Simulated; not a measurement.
**Varying the input for Rb3Ba**

All trials start from this input:

```yaml
crystal:
  lattice:
    - [0.0, 5.51443, 5.51443]
    - [5.51443, 0.0, 5.51443]
    - [5.51443, 5.51443, 0.0]
  atoms:
    - { symbol: Rb, position: [0.25, 0.25, 0.25] }
    - { symbol: Rb, position: [0.75, 0.75, 0.75] }
    - { symbol: Rb, position: [0.5, 0.5, 0.5] }
    - { symbol: Ba, position: [0.0, 0.0, 0.0] }
basis:
  ecutwfc: 420
kpoints:
  mp_grid: { grid: [2, 2, 2] }
hamiltonian:
  xc: pbe
scf:
  occupations: { method: gaussian, width: 0.1 }
output:
  forces: true
  stress: true
  eigenvalues: true
```

Command:

```bash
dft run input.yaml --threads 1 --pin off --max-ram 1331MiB --backend cpu --events-out ev --progress --plain --runs-dir out
```

The run converges in 7 SCF iterations on 3 irreducible k-points: pressure -0.19 GPa, no gap.

The inputs are trials, many of them unsound on purpose. Their numbers show the effect of the settings and aren't properties of the material. Each trial's input is given as a difference from the reference's; energies are extrapolated to zero smearing where there is one, and pressure is positive in compression.

Trial 1:

```diff
 basis:
-  ecutwfc: 420
+  ecutwfc: "30 Ry"
+  precision: f64
```

How does this run end?

The run converges in 7 SCF iterations on 3 irreducible k-points: energy 0.01 meV per atom above the reference, pressure -0.19 GPa, no gap. It warns that the cutoff lies under the recommended one, 420 eV for these potentials.

Trial 2:

```diff
 crystal:
   atoms:
-    - { symbol: Rb, position: [0.25, 0.25, 0.25] }
 basis:
-  ecutwfc: 420
+  precision: f64
 kpoints:
-  mp_grid: { grid: [2, 2, 2] }
+  mp_grid: { grid: [1, 1, 1] }
+  gamma: true
 hamiltonian:
-  xc: pbe
+  xc: revpbe
+  pseudopotentials: { kind: nc }
 scf:
+  lower_state_search: standard
+  max_iter: 50
```

What happens?

The program refuses the input:

```text
Error: YAML parse error: error: line 14 column 3: unknown field `gamma`, expected one of mp_grid, list, band_path, initial_grid, further_shifts
```

Next try, without the unknown key:

```diff
 kpoints:
-  gamma: true
```

The run converges in 12 SCF iterations on 1 irreducible k-point: at 770 eV, the cutoff that these potentials take when none is typed, pressure -0.72 GPa, no gap.

Trial 3 (atom left out):

```diff
 crystal:
   atoms:
-    - { symbol: Rb, position: [0.5, 0.5, 0.5] }
+  symmetry: { detect: true }
 basis:
-  ecutwfc: 420
+  ecutwfc: 30
 hamiltonian:
-  xc: pbe
+  xc: rpbe
 scf:
+  max_iter: 83
```

What happens?

The run converges in 12 SCF iterations on 3 irreducible k-points: pressure 0.94 GPa (unreliable at so low a cutoff), no gap. It warns that the cutoff lies under the recommended one, 420 eV for these potentials.

Trial 4:

```diff
 kpoints:
-  mp_grid: { grid: [2, 2, 2] }
+  mp_grid: { grid: [1, 1, 1] }
+  band_path: { path: [[0, 0, 0], [0.5, 0, 0], [0.5, 0.5, 0.5]], npoints: 8 }
 scf:
+  n_extra_bands: 5
+  eigensolver: { real_solve: false }
+  max_iter: 71
+magnetization:
+  spin_polarized: true
+  initial_magnetization: 2.0
+  spin_locking: { lock_magnetization: hard }
```

What does the program give?

The run converges in 11 SCF iterations on 1 irreducible k-point: energy 244 meV per atom above the reference, pressure -1.32 GPa, no gap, cell moment 2.00 μB. It warns that the SCF threshold is loose for the stress.

Trial 5 (one atom moved):

```diff
 crystal:
   atoms:
-    - { symbol: Rb, position: [0.75, 0.75, 0.75] }
+    - { symbol: Rb, position: [0.7953356013, 0.7046643987, 0.7953356013] }
 basis:
+  ecutrho_ratio: 2
 kpoints:
-  mp_grid: { grid: [2, 2, 2] }
+  mp_grid: { grid: [1, 1, 1] }
 scf:
+  n_extra_bands: 3
+  max_iter: 60
+relax:
+  adjacent_minimum: "off"
+  f_tol: 0.03
+  max_steps: 30
```

What does the program give?

The relaxation ends after 5 steps and 30 SCF iterations, 12.9 meV per atom in free energy under its start, at 83.84 Å³/atom: energy 292 meV per atom above the reference, pressure -1.66 GPa, largest force 0.011 eV/Å, no gap. It warns that the density cutoff lies under the recommended one; that the SCF threshold is loose for the stress.

Trial 6:

```diff
 basis:
-  ecutwfc: 420
+  ecutwfc: 360
```

What does the program give?

The run converges in 7 SCF iterations on 3 irreducible k-points: energy 0.10 meV per atom above the reference, pressure -0.18 GPa, no gap. It warns that the cutoff lies under the recommended one, 420 eV for these potentials.

Trial 7:

```diff
 kpoints:
-  mp_grid: { grid: [2, 2, 2] }
+  mp_grid: { grid: [1, 1, 1] }
+  band_path: { path: [[0, 0, 0], [0.5, 0, 0], [0.5, 0.5, 0.5]], npoints: 4 }
 scf:
+  n_extra_bands: 12
```

What does the program give?

The run converges in 7 SCF iterations on 1 irreducible k-point: energy 292 meV per atom above the reference, pressure -1.66 GPa, no gap.

Trial 8:

```diff
-basis:
-  ecutwfc: 420
+basis: {}
 kpoints:
-  mp_grid: { grid: [2, 2, 2] }
+  mp_grid: { kspacing: 1.2 }
 hamiltonian:
-  xc: pbe
+  xc: r2scan
 scf:
+  convergence: { dr2_threshold: "1e-6 eV" }
```

What happens?

The run converges in 9 SCF iterations on 1 irreducible k-point: at 500 eV, the cutoff that these potentials take when none is typed, pressure -1.70 GPa, no gap. It warns that the SCF threshold is loose for the forces; that the SCF threshold is loose for the stress.

Trial 9:

```diff
 hamiltonian:
-  xc: pbe
+  xc: rpbe
 scf:
+  max_iter: 80
+  convergence: { dr2_threshold: "1e-11 eV" }
```

What does the program give?

The run converges in 10 SCF iterations on 3 irreducible k-points: pressure 0.17 GPa, no gap.

Trial 10:

```diff
 scf:
-  occupations: { method: gaussian, width: 0.1 }
+  occupations: { method: fermi_dirac, width: "3000 K" }
```

What happens?

The run converges in 7 SCF iterations on 3 irreducible k-points: energy 14.1 meV per atom above the reference (the smearing is far too wide for the extrapolation to zero width), pressure -0.06 GPa, no gap.

Wall times, where recorded: RPBE single point (2 runs, 3 to 4 atoms), 3.5 to 8.2 s each; PBE single point (6 runs, 4 atoms), 5.7 to 33 s each; revPBE single point (3 atoms), 12 s; PBE relaxation (4 atoms), 16 s; r2SCAN single point (4 atoms), 31 s. They ran on one thread (processor not recorded). The times give a sense of scale, and aren't a controlled comparison. The program was a development build.
